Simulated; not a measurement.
A starting guess for W:

```
CELL_PARAMETERS angstrom
     -1.57750     1.57750     1.57750
      1.57750    -1.57750     1.57750
      1.57750     1.57750    -1.57750
ATOMIC_POSITIONS crystal
  W  0.00000 0.00000 0.00000
```

Problem. What pressure does the unnamed program at the PBE level (PAW) find here?

Solution. 9.0 GPa.

Problem. Cell and atoms are relaxed under the start's symmetry. What changes?

Solution. The volume grows by 2.8 % and the energy changes by -12 meV/atom; space group Im-3m. Structure at the end of this first relaxation, on a 15×15×15 k-mesh:
```
CELL_PARAMETERS angstrom
     -1.59222     1.59222     1.59222
      1.59222    -1.59222     1.59222
      1.59222     1.59222    -1.59222
ATOMIC_POSITIONS crystal
  W  0.00000 0.00000 0.00000
```

The cell was relaxed with PBE under the symmetry of its start. No spin polarisation was allowed. Spin–orbit coupling is left out wherever it is not named.

Potentials: the earlier of the program's two PAW sets.
